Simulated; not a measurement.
Ti (P6/mmm) was relaxed and computed twice (plane waves, PAW), once with PBE and once with PBE+D3(BJ).

```
                                                                              run 1                                                                          run 2
----  -----------------------------------------------------------------------------  -----------------------------------------------------------------------------
cell  a = 4.4949 Å, b = 4.4949 Å, c = 2.7854 Å, α = 90.00°, β = 90.00°, γ = 120.00°  a = 4.5803 Å, b = 4.5803 Å, c = 2.8309 Å, α = 90.00°, β = 90.00°, γ = 120.00°
```

### Question
Which run used which functional?

### Answer
Run 1 is PBE+D3(BJ), run 2 is PBE.

Not the usual ambient phase: Ti, P6/mmm (Ti on 1a, Ti on 2d). All cells were relaxed under the symmetry of their starts (and spin orders); stability against distortions was not tested throughout. Rows with no word on spin ran without spin polarisation.

Potentials: the earlier of the program's two PAW sets.

The program is a plane-wave DFT code.
